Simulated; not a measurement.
Start of a relaxation, Ti put at a hollow Hf-Hf-Hf site (Hf2S, P6_3/mmc (No. 194), (0 0 1) face):

```yaml
crystal:
  lattice:
    - [3.38818, 0.00000, 0.00000]
    - [-1.69409, 2.93425, 0.00000]
    - [0.00000, 0.00000, 34.33229]
  atoms:
    - { symbol: Hf, position: [0.33333, 0.66667, 0.24758] }
    - { symbol: S, position: [0.00000, 0.00000, 0.29895] }
    - { symbol: Hf, position: [0.33333, 0.66667, 0.35032] }
    - { symbol: Hf, position: [0.66667, 0.33333, 0.41950] }
    - { symbol: S, position: [0.00000, 0.00000, 0.47087] }
    - { symbol: Hf, position: [0.66667, 0.33333, 0.52218] }
    - { symbol: Hf, position: [0.33333, 0.66667, 0.59178] }
    - { symbol: S, position: [0.00000, 0.00000, 0.64265] }
    - { symbol: Hf, position: [0.33333, 0.66667, 0.69263] }
    - { symbol: Ti, position: [0.66667, 0.33333, 0.77186] }
```

Method: DFT PBE, scalar-relativistic, plane waves, PAW. Settings: cutoff 420 eV, Γ-centred mesh 9×9×1 on the computed 10-atom cell, Gaussian smearing of 0.10 eV; collinear spin from starting moments 0 0 0 0 0 0 0 0 0 2 μB. The cell repeats along c with a dipole correction in the vacuum.

Atoms 1, 2, 3, 4 (counted from 1) are held. The cell is fixed. Force threshold 0.03 eV/Å.

```tsv
step	E − E_final (eV)	largest force (eV/Å)
1	0.586	1.644
2	0.146	1.103
3	0.023	0.633
4	0.013	0.354
5	0.000	0.023
6	0.000	0.022
```

Task: What is the final structure?

Result:
```xyz
10
Lattice="3.3882 0.0000 0.0000 -1.6941 2.9342 0.0000 0.0000 0.0000 34.3323" Properties=species:S:1:pos:R:3 pbc="T T T"
Hf    0.0000    1.9562    8.5000
S     0.0000    0.0000   10.2636
Hf    0.0000    1.9562   12.0272
Hf    1.6941    0.9781   14.4025
S     0.0000    0.0000   16.1647
Hf    1.6941    0.9781   17.9294
Hf    0.0000    1.9562   20.3007
S     0.0000    0.0000   22.0701
Hf    0.0000    1.9562   23.8682
Ti    1.6941    0.9781   26.0341
```

The end is the local minimum or symmetric point that this start leads to.

Spin-orbit coupling is left out, which matters for the bands of heavy elements.

Cost: 1 run of about 18 core-minutes, on Intel Xeon Processor @ 2.70GHz (shared hosts).